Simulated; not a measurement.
A run. Input:

Input:
```yaml
crystal:
  lattice:
    - [7.021598446, 0.0, 0.0]
    - [0.0, 7.021598446, 0.0]
    - [0.0, 0.0, 4.0642034811]
  atoms:
    - { symbol: Ga, position: [0.3239348231, 0.6760651769, 0.0] }
    - { symbol: Ga, position: [0.6760651769, 0.3239348231, 0.0] }
    - { symbol: Ga, position: [0.8239348231, 0.8239348231, 0.5] }
    - { symbol: Ga, position: [0.1760651769, 0.1760651769, 0.5] }
    - { symbol: As, position: [0.3181331369, 0.3181331369, 0.0] }
    - { symbol: As, position: [0.6818668631, 0.6818668631, 0.0] }
    - { symbol: As, position: [0.1818668631, 0.8181331369, 0.5] }
    - { symbol: As, position: [0.8181331369, 0.1818668631, 0.5] }
kpoints:
  mp_grid: { grid: [4, 4, 7] }
basis: { xc_grid: 2 }
hamiltonian:
  xc: pbe
  pseudopotentials: { paw: { folder: ./paw }, kind: paw }
scf:
  occupations: { method: gaussian, width: 0.01 }
relax:
  f_tol: 0.01
  max_steps: 60
  cell: { stress_tol: 0.008 }
output: { eigenvalues: true }
```

Output (shortened):

```
Pseudopotential: Ga, paw, valence charge 13
Pseudopotential: As, paw, valence charge 15
Functional definition: PBE
Crystal: 8 atoms, lattice volume = 200.377 Å³
Basis set: ecut = 420 eV, 3929 PW (Γ), exchange–correlation on 96×96×60 points (8 copies of the dense FFT grid, shifted against one another)
Bands: 68, of which v1, the nominal top of the filled ones, is band 56 counted from 1 (55 counted from 0)
Symmetry: 16 space group operations
Space group: P42/mnm (ITA 136), of the structure as read, at distance tolerance 5.9e-5 Å
k-points: 24 of 112
SCF iter   1: F=—  HF=-34559.308055 eV  |F-HF|=—  |Δ(HF+E_count)|=         —  Δρ=4.09e-2  dr2=1.98e0  ethr=3.10e-3  ⟨swp⟩=6.0  Hψ=5462  notcnv=0  defer=3
preconditioner: auto → Resta (q_TF=auto, 2.476 Å⁻¹)
SCF iter   2: F=—  HF=-34559.047204 eV  |F-HF|=—  |Δ(HF+E_count)|=   2.61e-1  Δρ=2.19e-2  dr2=6.90e-1  ethr=1.77e-3  ⟨swp⟩=2.0  Hψ=2027  notcnv=0  defer=157
SCF iter   3: F=—  HF=-34558.930090 eV  |F-HF|=—  |Δ(HF+E_count)|=   1.17e-1  Δρ=3.69e-3  dr2=3.22e-2  ethr=6.16e-4  ⟨swp⟩=3.0  Hψ=2470  notcnv=0  defer=157
SCF iter   4: F=—  HF=-34558.908384 eV  |F-HF|=—  |Δ(HF+E_count)|=   2.17e-2  Δρ=1.96e-3  dr2=8.83e-3  ethr=2.88e-5  ⟨swp⟩=3.0  Hψ=2550  notcnv=0  defer=157
SCF iter   5: F=—  HF=-34558.916318 eV  |F-HF|=—  |Δ(HF+E_count)|=   7.93e-3  Δρ=5.70e-4  dr2=7.58e-4  ethr=7.89e-6  ⟨swp⟩=2.7  Hψ=2049  notcnv=0  defer=157
SCF iter   6: F=—  HF=-34558.917347 eV  |F-HF|=—  |Δ(HF+E_count)|=   1.03e-3  Δρ=9.56e-5  dr2=2.11e-5  ethr=6.77e-7  ⟨swp⟩=2.0  Hψ=2470  notcnv=0  defer=157
SCF iter   7: F=—  HF=-34558.917491 eV  |F-HF|=—  |Δ(HF+E_count)|=   1.44e-4  Δρ=3.94e-5  dr2=2.49e-6  ethr=1.88e-8  ⟨swp⟩=2.0  Hψ=2953  notcnv=0  defer=157
SCF iter   8: F=—  HF=-34558.917497 eV  |F-HF|=—  |Δ(HF+E_count)|=   6.21e-6  Δρ=1.20e-5  dr2=4.34e-7  ethr=2.22e-9  ⟨swp⟩=2.0  Hψ=2823  notcnv=0  defer=157
SCF iter   9: F=-34558.917497 eV  HF=-34558.917497 eV  |F-HF|=7.78e-8  |Δ(HF+E_count)|=   1.27e-7  Δρ=3.70e-6  dr2=3.52e-8  ethr=8.93e-11  ⟨swp⟩=10.7  Hψ=8277  notcnv=0
SCF 1 converged in 9 iterations: F = -34558.917497 eV  dr2 = 3.52e-8
relax step   1: F+E_penalty+E_count = -34558.91749736 eV  Δ(F+E_penalty+E_count) = +0.000e0 eV  max|allowed force component| = 3.226e-4 eV/Å  Δτ_max = 0.0000 Å  P = -0.002 GPa  Ω = 200.377 Å³  (9 SCF iters, dr2 threshold 1.00e-7 eV, accepted)
Crystal: 8 atoms, lattice volume = 200.395 Å³
iter 1 solved again at ethr=7.17e-9 eV; its pass at ethr=3.10e-3 eV (dr2=8.03e-6 eV) is discarded
SCF iter   1: F=—  HF=-34558.917448 eV  |F-HF|=—  |Δ(HF+E_count)|=         —  Δρ=1.07e-4  dr2=9.90e-6  ethr=7.17e-9  ⟨swp⟩=3.1  Hψ=6617  notcnv=0
preconditioner: auto → Resta (q_TF=auto, 2.476 Å⁻¹)
SCF iter   2: F=—  HF=-34558.917509 eV  |F-HF|=—  |Δ(HF+E_count)|=   6.18e-5  Δρ=5.49e-5  dr2=3.11e-6  ethr=7.17e-9  ⟨swp⟩=1.0  Hψ=1632  notcnv=0
SCF iter   3: F=—  HF=-34558.917509 eV  |F-HF|=—  |Δ(HF+E_count)|=   3.27e-7  Δρ=5.72e-6  dr2=7.80e-8  ethr=2.78e-9  ⟨swp⟩=2.4  Hψ=2242  notcnv=0
SCF iter   4: F=—  HF=-34558.917509 eV  |F-HF|=—  |Δ(HF+E_count)|=   2.37e-8  Δρ=1.89e-6  dr2=9.25e-9  ethr=6.96e-11  ⟨swp⟩=2.0  Hψ=2976  notcnv=0
SCF iter   5: F=-34558.917509 eV  HF=-34558.917509 eV  |F-HF|=2.37e-9  |Δ(HF+E_count)|=   1.28e-8  Δρ=8.15e-7  dr2=1.56e-9  ethr=5.31e-12  ⟨swp⟩=5.1  Hψ=6216  notcnv=0
SCF 2 converged in 5 iterations: F = -34558.917509 eV  dr2 = 1.56e-9
relax step   2: F+E_penalty+E_count = -34558.91750913 eV  Δ(F+E_penalty+E_count) = -1.177e-5 eV  max|allowed force component| = 2.792e-3 eV/Å  Δτ_max = 0.0007 Å  P = +0.000 GPa  Ω = 200.395 Å³  energy of the carried Pulay correction = -4.461e-6 eV  (5 SCF …
Crystal: 8 atoms, lattice volume = 200.388 Å³
iter 1 solved again at ethr=2.46e-9 eV; its pass at ethr=3.10e-3 eV (dr2=2.76e-6 eV) is discarded
SCF iter   1: F=—  HF=-34558.917458 eV  |F-HF|=—  |Δ(HF+E_count)|=         —  Δρ=7.43e-5  dr2=2.77e-6  ethr=2.46e-9  ⟨swp⟩=2.7  Hψ=6263  notcnv=0
preconditioner: auto → Resta (q_TF=auto, 2.476 Å⁻¹)
SCF iter   2: F=—  HF=-34558.917521 eV  |F-HF|=—  |Δ(HF+E_count)|=   6.30e-5  Δρ=3.62e-5  dr2=6.98e-7  ethr=2.46e-9  ⟨swp⟩=2.0  Hψ=2492  notcnv=0
SCF iter   3: F=—  HF=-34558.917521 eV  |F-HF|=—  |Δ(HF+E_count)|=   4.80e-8  Δρ=2.83e-6  dr2=2.02e-8  ethr=6.23e-10  ⟨swp⟩=2.0  Hψ=2474  notcnv=0
SCF iter   4: F=-34558.917521 eV  HF=-34558.917521 eV  |F-HF|=7.28e-12  |Δ(HF+E_count)|=   5.81e-9  Δρ=5.04e-7  dr2=4.52e-10  ethr=1.00e-12  ⟨swp⟩=3.2  Hψ=6491  notcnv=0
SCF 3 converged in 4 iterations: F = -34558.917521 eV  dr2 = 4.52e-10
relax step   3: F+E_penalty+E_count = -34558.91752076 eV  Δ(F+E_penalty+E_count) = -1.163e-5 eV  max|allowed force component| = 6.550e-4 eV/Å  Δτ_max = 0.0006 Å  P =  0.000 GPa  Ω = 200.388 Å³  energy of the carried Pulay correction = -2.740e-6 eV  (4 SCF …
Crystal: 8 atoms, lattice volume = 200.388 Å³
iter 1 solved again at ethr=3.21e-7 eV; its pass at ethr=3.10e-3 eV (dr2=3.60e-4 eV) is discarded
SCF iter   1: F=—  HF=-34558.917383 eV  |F-HF|=—  |Δ(HF+E_count)|=         —  Δρ=2.94e-5  dr2=3.72e-8  ethr=3.21e-7  ⟨swp⟩=3.1  Hψ=9519  notcnv=0
preconditioner: auto → Resta (q_TF=auto, 2.476 Å⁻¹)
SCF iter   2: F=—  HF=-34558.917504 eV  |F-HF|=—  |Δ(HF+E_count)|=   1.20e-4  Δρ=1.49e-5  dr2=1.00e-8  ethr=3.32e-11  ⟨swp⟩=3.0  Hψ=3543  notcnv=0
SCF iter   3: F=—  HF=-34558.917521 eV  |F-HF|=—  |Δ(HF+E_count)|=   1.72e-5  Δρ=2.26e-6  dr2=1.42e-9  ethr=8.93e-12  ⟨swp⟩=2.0  Hψ=2493  notcnv=0
SCF iter   4: F=—  HF=-34558.917521 eV  |F-HF|=—  |Δ(HF+E_count)|=   3.07e-7  Δρ=3.70e-7  dr2=3.51e-11  ethr=1.27e-12  ⟨swp⟩=2.0  Hψ=2496  notcnv=0
SCF iter   5: F=—  HF=-34558.917521 eV  |F-HF|=—  |Δ(HF+E_count)|=   8.80e-9  Δρ=8.47e-8  dr2=9.11e-12  ethr=1.00e-12  ⟨swp⟩=1.8  Hψ=1666  notcnv=0
SCF iter   6: F=-34558.917521 eV  HF=-34558.917521 eV  |F-HF|=0.00e0  |Δ(HF+E_count)|=  4.37e-11  Δρ=1.13e-8  dr2=2.88e-13  ethr=1.00e-12  ⟨swp⟩=4.0  Hψ=7347  notcnv=0
SCF 4 converged in 6 iterations: F = -34558.917521 eV  dr2 = 2.88e-13
relax step   4: F+E_penalty+E_count = -34558.91752116 eV  Δ(F+E_penalty+E_count) = -3.993e-7 eV  max|allowed force component| = 6.553e-4 eV/Å  Δτ_max = 0.0000 Å  P =  0.000 GPa  Ω = 200.388 Å³  stress off target by 3.35e-3 GPa  SCF on the basis re-selected at …
basis re-selected at this cell: Δ(F+E_penalty+E_count) = -3.993e-7 eV, ΔP = +0.000 GPa vs the last step
the relaxation is at rest under the 16 symmetry operations that the run kept from its start: a minimum is not shown …
SCF converged after 6 iterations
Stability not checked: this state was not tested for a lower state beside it, because too few of the mixer's solves of this state at the end of the SCF gave a …
Free energy (F): -34558.917521 eV
Harris-Foulkes:  -34558.917521 eV  (|F-HF|=0.00e0)
Internal energy: -34558.917521 eV  (E = F + TS)
E sigma→0 (E₀):  -34558.917521 eV
Fermi energy:    6.755733 eV
--- Per-component energies (eV) ---
  E_band       = -1406.666416
  E_kinetic    = 834.085571
  E_local      = -15708.207021  (includes V_loc(G=0)·N_el)
  E_nonlocal   = -1946.349146
  E_hartree    = 9002.068647
  E_xc         = -532.984582
  E_vxc        = -516.199228  (∫ρ·V_xc dr)
  E_paw        = -16018.116065  (= ΣΔE_a)
  E_vpaw       = -2074.132948  (= ΣTr[D̂ρ^β])
  E_aug_tail   = -0.000923  (compensation charges beyond the density's cutoff)
  E_ewald      = -10189.414002
  E_smearing   =  0.000000  (= −TS)
  E_closure    =  0.000000  (closes the sum)
  Σ components = -34558.917521   (vs F -34558.917521, Δ=0.00e0)
  [band-id]    e_kinetic+e_local+e_nonlocal+2·e_hartree+e_vxc+e_vpaw+e_augmentation_tail = -1406.666401   (vs E_band -1406.666416, Δ=1.48e-5)
--- Forces (eV/Å), atoms counted from 1 ---
  atom   1  Ga    -0.00060574     0.00060574     0.00000000
  atom   2  Ga     0.00060574    -0.00060574     0.00000000
  atom   3  Ga    -0.00060574    -0.00060574     0.00000000
  atom   4  Ga     0.00060574     0.00060574     0.00000000
  atom   5  As    -0.00065526    -0.00065526     0.00000000
  atom   6  As     0.00065526     0.00065526     0.00000000
  atom   7  As     0.00065526    -0.00065526     0.00000000
  atom   8  As    -0.00065526     0.00065526     0.00000000
  max |Σ_I F_I| component: 5.42e-19 eV/Å
--- Stress (GPa, compression-positive) ---
        0.001532       0.000000       0.000000
        0.000000       0.001532       0.000000
        0.000000       0.000000      -0.003347
  P = ⅓ Tr σ = -0.0001 GPa (-0.001 kbar)
--- Band table (eV; the first three rows and the last of 24) ---
  k-point 0: bands = ["-28.4103", "-28.4097", "-28.4094", "-28.4094", "-28.4070", "-28.4065", "-28.4049", "-28.4049", "-28.4039", "-28.4039", "-28.4035", "-28.4028", "-28.3959", "-28.3959", "-28.3949", "-28.3949", "-28.3930", "-28.3926", "-28.3926", …
  k-point 1: bands = ["-28.4103", "-28.4098", "-28.4095", "-28.4095", "-28.4068", "-28.4064", "-28.4047", "-28.4047", "-28.4039", "-28.4039", "-28.4035", "-28.4028", "-28.3959", "-28.3958", "-28.3949", "-28.3949", "-28.3930", "-28.3927", "-28.3927", …
  k-point 2: bands = ["-28.4104", "-28.4101", "-28.4096", "-28.4096", "-28.4063", "-28.4061", "-28.4043", "-28.4043", "-28.4039", "-28.4039", "-28.4034", "-28.4029", "-28.3957", "-28.3957", "-28.3948", "-28.3948", "-28.3930", "-28.3928", "-28.3928", …
  k-point 23: bands = ["-28.4104", "-28.4104", "-28.4098", "-28.4098", "-28.4059", "-28.4059", "-28.4040", "-28.4040", "-28.4038", "-28.4038", "-28.4032", "-28.4032", "-28.3955", "-28.3955", "-28.3947", "-28.3947", "-28.3929", "-28.3929", "-28.3928", …
--- Relaxed structure (3 steps of the walk, 3 accepted, 1 SCFs on fresh bases) ---
  F+E_penalty+E_count = -34558.91752116 eV   max|allowed force component| = 6.553e-4 eV/Å   (the final SCF, on the basis selected at the relaxed cell)
  cell:  # Å, volume = 200.3877 Å³
    - [7.023745332863089, 0.0, 0.0]
    - [0.0, 7.023745332863089, 0.0]
    - [0.0, 0.0, 4.061939484148077]
  atoms:
    - { symbol: Ga, position: [0.32394720854800124, 0.6760527914519988, 0.0] }
    - { symbol: Ga, position: [0.6760527914519988, 0.32394720854800124, 0.0] }
    - { symbol: Ga, position: [0.8239472085480013, 0.8239472085480013, 0.5] }
    - { symbol: Ga, position: [0.1760527914519989, 0.1760527914519989, 0.5] }
    - { symbol: As, position: [0.3182061324640505, 0.3182061324640505, 0.0] }
    - { symbol: As, position: [0.6817938675359495, 0.6817938675359495, 0.0] }
    - { symbol: As, position: [0.18179386753594948, 0.8182061324640507, 0.5] }
    - { symbol: As, position: [0.8182061324640507, 0.18179386753594948, 0.5] }
```

Cost: roughly 2.4 core-minutes on shared cores.

Space group P4_2/mnm. The start of the workflow was typed in or built on a structure type; neither database checked (COD, Materials Project) lists it. It is not the phase usual at ambient conditions (space group No. 216). The PBE relaxation kept the symmetry of its start; its stability against distortions is not shown here. Spin–orbit coupling is left out wherever it is not named.

Potentials: the earlier of the program's two PAW sets.

The program is a plane-wave DFT code.
